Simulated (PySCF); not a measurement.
**What different calculations give for C2H6FNbS (SMILES [CH3][Nb]([CH3])([F])=[S])**

**Molecular properties.** Dipole moment: 2.98 D (CAM-B3LYP/def2-TZVP, PySCF) [1]. Dipole moment: 2.76 D (PBE/def2-TZVP, PySCF) [1]. Highest occupied level: -9.03 eV (CAM-B3LYP/def2-TZVP, PySCF) [1]. Highest occupied level: -6.64 eV (PBE/def2-TZVP, PySCF) [1]. Mean static polarisability: 86.8 bohr³ (CAM-B3LYP/def2-TZVP, PySCF) [1]. Mean static polarisability: 89.9 bohr³ (PBE/def2-TZVP, PySCF) [1]. Orbital gap: 7.61 eV (CAM-B3LYP/def2-TZVP, PySCF) [1]. Orbital gap: 3.29 eV (PBE/def2-TZVP, PySCF) [1].

[1] gas phase, geometry B3LYP-D3(BJ)/def2-SVP.

Levels differ between rows, so values are not all on one footing.
